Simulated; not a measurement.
GaN:
```yaml
crystal:
  lattice:
    - [3.18190, 0.00000, 0.00000]
    - [-1.59095, 2.75561, 0.00000]
    - [0.00000, 0.00000, 15.56406]
  atoms:
    - { symbol: Ga, position: [0.00000, 0.00000, 0.99976] }
    - { symbol: Ga, position: [0.00000, 0.00000, 0.49976] }
    - { symbol: Ga, position: [0.66667, 0.33333, 0.83335] }
    - { symbol: Ga, position: [0.33333, 0.66667, 0.33335] }
    - { symbol: Ga, position: [0.66667, 0.33333, 0.16658] }
    - { symbol: Ga, position: [0.33333, 0.66667, 0.66658] }
    - { symbol: N, position: [0.00000, 0.00000, 0.87462] }
    - { symbol: N, position: [0.00000, 0.00000, 0.37462] }
    - { symbol: N, position: [0.66667, 0.33333, 0.70807] }
    - { symbol: N, position: [0.33333, 0.66667, 0.20807] }
    - { symbol: N, position: [0.66667, 0.33333, 0.04132] }
    - { symbol: N, position: [0.33333, 0.66667, 0.54132] }
```

Relaxed with HSE06 in a plane-wave PAW code. Indices refer to the conventional cell of P6_3mc, a = b = 3.1819 Å, c = 15.5641 Å, α = β = 90.00°, γ = 120.00°.

Simulate the powder diffraction pattern (Ag Kα, λ = 0.560885 Å; lines above 1 %) up to 2θ = 30°.

Simulated powder pattern, Ag Kα, λ = 0.560885 Å (kinematic, ideal powder, no thermal factors, no anomalous dispersion; the 30 strongest lines at most, above 1 %, up to 2θ = 30°):

| 2θ (°) | d (Å) | I/Imax (%) | hkl |
|---|---|---|---|
| 11.86 | 2.713 | 47 | (1 0 -1 1) |
| 12.40 | 2.598 | 100 | (1 0 -1 2) |
| 12.41 | 2.594 | 67 | (0006) |
| 13.23 | 2.434 | 84 | (1 0 -1 3) |
| 14.33 | 2.249 | 45 | (1 0 -1 4) |
| 15.62 | 2.063 | 14 | (1 0 -1 5) |
| 18.65 | 1.730 | 13 | (1 0 -1 7) |
| 20.31 | 1.591 | 65 | (1 1 -2 0) |
| 20.33 | 1.589 | 32 | (1 0 -1 8) |
| 22.08 | 1.465 | 31 | (1 0 -1 9) |
| 23.58 | 1.372 | 6.2 | (2 0 -2 1) |
| 23.86 | 1.357 | 15 | (2 0 -2 2) |
| 23.87 | 1.356 | 60 | (1 1 -2 6) |
| 23.89 | 1.355 | 15 | (1 0 -1 10) |
| 24.31 | 1.332 | 15 | (2 0 -2 3) |
| 24.94 | 1.299 | 9.6 | (2 0 -2 4) |
| 24.97 | 1.297 | 6.3 | (0 0 0 12) |
| 25.72 | 1.260 | 3.2 | (2 0 -2 5) |
| 25.75 | 1.259 | 3.1 | (1 0 -1 11) |
| 27.71 | 1.171 | 3.6 | (2 0 -2 7) |
| 28.89 | 1.124 | 9.6 | (2 0 -2 8) |
| 29.59 | 1.098 | 2.0 | (1 0 -1 13) |

A made-up cell: these elements were put on the sites of a structure type. Its sites differ from those of the usual phase in this space group: another stacking or structure type. Symmetry was held in the HSE06 relaxation; its stability against distortions is not shown here.

Potentials: the later of the program's two PAW sets.
